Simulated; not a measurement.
input.yaml:

```yaml
crystal:
  lattice:
    - [4.542436052, 0.0, 0.0]
    - [0.0, 4.542436052, 0.0]
    - [0.0, 0.0, 4.542436052]
  atoms:
    - { symbol: Pa, position: [0.0, 0.5, 0.5], spin: 0.05 }
    - { symbol: Pa, position: [0.5, 0.5, 0.0], spin: 0.05 }
    - { symbol: Pa, position: [0.5, 0.0, 0.5], spin: 0.05 }
    - { symbol: Mg, position: [0.0, 0.0, 0.0] }
basis:
  ecutwfc: 420
  ecutrho_ratio: 4
kpoints:
  mp_grid: { grid: [8, 8, 8] }
hamiltonian:
  xc: pbesol
scf:
  occupations: { method: gaussian, width: 0.05 }
output:
  forces: true
  stress: true
  eigenvalues: true
  populations: true
magnetization:
  spin_polarized: true
```

The structure was built from a prototype; whether the compound forms in it isn't claimed.

Output, machine lines left out:

```
band count auto-derived: 51 (N_el = 49.0; filled up to band 25; 30 by the electrons, moments and atoms)
Pseudopotentials: kind: paw
Pseudopotential: Pa, paw, valence charge 13, recommended cutoff 420 eV (normal), Pa.paw
Pseudopotential: Mg, paw, valence charge 10, recommended cutoff 420 eV (normal), Mg.paw
Crystal: 4 atoms, lattice volume = 93.727 Å³
Basis set: ecut = 420 eV, 1839 PW (Γ), exchange–correlation on 64×64×64 points (8 copies of the dense FFT grid, shifted against one another)
Bands: 51, of which v1, the nominal top of the filled ones, is band 25 counted from 1 (24 counted from 0)
Symmetry: 48 space group operations
Space group: Pm-3m (ITA 221), of the structure as read, at distance tolerance 4.5e-5 Å
Magnetic group: BNS 221.92 (UNI 1594), of the structure as read, at distance tolerance 4.5e-5 Å
k-points: 35 of 512
Initial density: superposition of atomic densities (chi_scale 0.1, normalization cell)
Starting moments: Σ|m| = 0.15 μB on 3 of 4 sites
Initial wavefunctions: pseudopotential atomic-orbital guess
Functional: x = pbesol(κ = 0.804, μ = 0.12346), c = pbesol(β = 0.046)
```

```
SCF iter   1: F=—  HF=-42313.465359 eV  |F-HF|=—  |Δ(HF+E_count)|=         —  Δρ=7.09e-2 (↑7.09e-2 ↓3.42e-2)  dr2=3.77e0  dr2_m=2.06e0  M=0.625 μB ∫|m|=0.626 μB
Mixer restart at iter 1: flushing history
SCF iter   2: F=—  HF=-42312.689900 eV  |F-HF|=—  |Δ(HF+E_count)|=   7.75e-1  Δρ=5.08e-2 (↑5.08e-2 ↓2.44e-2)  dr2=2.15e0  dr2_m=1.03e0  M=0.576 μB ∫|m|=0.576 μB
SCF iter   3: F=—  HF=-42311.663715 eV  |F-HF|=—  |Δ(HF+E_count)|=    1.03e0  Δρ=3.26e-3 (↑2.58e-3 ↓3.26e-3)  dr2=5.71e-2  dr2_m=8.11e-4  M=0.318 μB ∫|m|=0.318 μB
SCF iter   4: F=—  HF=-42311.706090 eV  |F-HF|=—  |Δ(HF+E_count)|=   4.24e-2  Δρ=2.51e-3 (↑1.29e-3 ↓2.51e-3)  dr2=1.97e-2  dr2_m=7.11e-4  M=0.192 μB ∫|m|=0.192 μB
SCF iter   5: F=—  HF=-42311.733149 eV  |F-HF|=—  |Δ(HF+E_count)|=   2.71e-2  Δρ=1.04e-3 (↑5.02e-4 ↓1.04e-3)  dr2=2.88e-3  dr2_m=1.21e-4  M=0.088 μB ∫|m|=0.088 μB
SCF iter   6: F=—  HF=-42311.735235 eV  |F-HF|=—  |Δ(HF+E_count)|=   2.09e-3  Δρ=2.74e-4 (↑2.74e-4 ↓1.62e-4)  dr2=4.10e-5  dr2_m=2.76e-5  M=0.033 μB ∫|m|=0.033 μB
SCF iter   7: F=—  HF=-42311.735304 eV  |F-HF|=—  |Δ(HF+E_count)|=   6.88e-5  Δρ=1.33e-4 (↑1.33e-4 ↓1.11e-4)  dr2=1.60e-6  dr2_m=1.23e-5  M=0.024 μB ∫|m|=0.024 μB
SCF iter   8: F=—  HF=-42311.735310 eV  |F-HF|=—  |Δ(HF+E_count)|=   6.83e-6  Δρ=7.92e-5 (↑7.92e-5 ↓6.55e-5)  dr2=7.29e-7  dr2_m=4.43e-6  M=0.015 μB ∫|m|=0.015 μB
SCF iter   9: F=—  HF=-42311.735316 eV  |F-HF|=—  |Δ(HF+E_count)|=   5.05e-6  Δρ=2.10e-5 (↑2.10e-5 ↓1.38e-5)  dr2=4.80e-7  dr2_m=2.08e-7  M=0.003 μB ∫|m|=0.003 μB
SCF iter  10: F=—  HF=-42311.735315 eV  |F-HF|=—  |Δ(HF+E_count)|=   7.12e-8  Δρ=7.75e-6 (↑4.26e-6 ↓7.75e-6)  dr2=2.58e-8  dr2_m=2.81e-8  M=0.001 μB ∫|m|=0.001 μB
SCF iter  11: F=—  HF=-42311.735316 eV  |F-HF|=—  |Δ(HF+E_count)|=   9.16e-8  Δρ=1.12e-6 (↑1.12e-6 ↓8.45e-7)  dr2=3.83e-9  dr2_m=3.72e-11  M= 0.000 μB ∫|m|=0.000 μB
SCF iter  12: F=-42311.735316 eV  HF=-42311.735316 eV  |F-HF|=2.31e-9  |Δ(HF+E_count)|=   1.61e-8  Δρ=8.29e-7 (↑8.13e-7 ↓8.29e-7)  dr2=3.12e-9  dr2_m=4.69e-13  M=0.000 μB ∫|m|=0.000 μB
```

```
SCF 1 converged in 12 iterations: F = -42311.735316 eV  dr2 = 3.12e-9
SCF converged after 12 iterations
Magnetization: 0.0000 μB (24.5000 up, 24.5000 down)
Absolute magnetization: 0.0000 μB (∫|ρ↑−ρ↓|, with the PAW one-centre terms)
Per-site moments (μB) at R_I (Å): [(0.00000, 1.32494), (0.00000, 1.32494), (0.00000, 1.32494), (0.00000, 1.32494)]
Free energy (F): -42311.735316 eV
E sigma→0 (E₀):  -42311.728119 eV
Entropy (-TS):   -0.014393 eV (-3.598 meV/atom)
Fermi energy:    17.281244 eV
--- Forces (eV/Å), atoms counted from 1 ---
  atom   1  Pa     0.00000000     0.00000000     0.00000000
  atom   2  Pa     0.00000000     0.00000000     0.00000000
  atom   3  Pa     0.00000000     0.00000000     0.00000000
  atom   4  Mg     0.00000000     0.00000000     0.00000000
--- Stress (GPa, compression-positive) ---
       -1.124237       0.000000       0.000000
        0.000000      -1.124237       0.000000
        0.000000       0.000000      -1.124237
  P = ⅓ Tr σ = -1.1242 GPa (-11.242 kbar)
--- Löwdin populations: 4 sites ---
  site symbol       q [e]    m [muB]
     0     Pa     13.4515     0.0000
     1     Pa     13.4515     0.0000
     2     Pa     13.4515     0.0000
     3     Mg      8.5401     0.0000
```

In short (PBEsol): pressure -1.1 GPa, gap on the mesh zero (metallic), no spin moment left.

It took roughly 40 core-seconds on a shared host.

No spin–orbit coupling, a notable omission for heavy elements. The starting moments died out; a magnetic state reached from other starts isn't excluded.
